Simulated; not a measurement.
Ba2NCl in space group R-3m (No. 166; Ba on 6c, N on 3b, Cl on 3a) under volume change, r²SCAN (plane waves, PAW), shape and atoms relaxed at each volume.

| V (Å³/atom) | E − E(relaxed) (meV/atom) | P (GPa) | gap on the k-mesh (eV) |
|---|---|---|---|
| 25.287 | 37.0 | 5.15 | 1.02 |
| 26.121 | 15.5 | 3.15 | 1.11 |
| 26.954 | ? | ? | ? |
| 27.788 | 0.0 | 0.00 | 1.26 |
| 28.621 | 3.3 | -1.22 | 1.33 |
| 29.455 | ? | ? | ? |
| 30.289 | 26.5 | -3.14 | 1.45 |

**Question.** Some entries are withheld; supply them.

**Answer.** 
- 26.954, E − E(relaxed) (meV/atom): 3.7
- 26.954, P (GPa): 1.45
- 26.954, gap on the k-mesh (eV): 1.19
- 29.455, E − E(relaxed) (meV/atom): 12.4
- 29.455, P (GPa): -2.26
- 29.455, gap on the k-mesh (eV): 1.39

**Question.** What does a third-order Birch–Murnaghan fit give for V₀, B₀ and B′?

**Answer.** V₀ = 27.79 Å³/atom, B₀ = 44.2 GPa, B′ = 4.4.

**Question.** How does the gap respond to pressure near equilibrium?

**Answer.** dE_g/d ln V ≈ 2.4 eV, so dE_g/dP = −(dE_g/d ln V)/B₀ ≈ -53 meV/GPa (for the gap sampled on this mesh).

The first step of the workflow began from a Materials Project structure, measured or hypothetical; the Crystallography Open Database copy checked does not list it. Its standing as an ambient phase is unchecked. The r²SCAN relaxation kept the symmetry of its start; its stability against distortions is not shown here. Scalar-relativistic: spin–orbit coupling is off unless named, which matters more the heavier the elements.

Potentials: the later of the program's two PAW sets.
